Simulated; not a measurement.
TiPbO₃ (cubic perovskite, Pm-3m), PBE in a plane-wave PAW code, all energies at zero smearing, with the estimated change up to a 700 eV cutoff added, with one set of potentials and settings (totals compare only within such a set). Cell of 5 atoms (1 Pb, 1 Ti, 3 O): -16112.359 eV.

| element | reference phase | E (eV/atom) |
|---|---|---|
| Pb | Fm-3m, 1 atoms in the cell | -11906.4191 |
| Ti | P6/mmm, 3 atoms in the cell | -2499.6739 |
| O | C2/m, 4 atoms in the cell, spin-polarised | -565.0000 |

Formation energy per atom, worked out: (-16112.359 − 1×(-11906.4191) − 1×(-2499.6739) − 3×(-565.0000))/5 = -2.253 eV/atom (-217 kJ per mol of atoms), at 0 K, without zero-point energy or fitted corrections.

This is a known high-temperature phase of the composition, computed here at zero pressure and temperature. The cell was relaxed with PBE under the symmetry of its start; whether a distortion lowers the energy is not shown. No spin polarisation was allowed. The program gave a warning on the electronic state, which may not be the lowest. The references are the lowest solids computed at this level, not always the standard phases (solids in place of the gases). Spin–orbit coupling is left out wherever it is not named.

Potentials: the later of the program's two PAW sets.
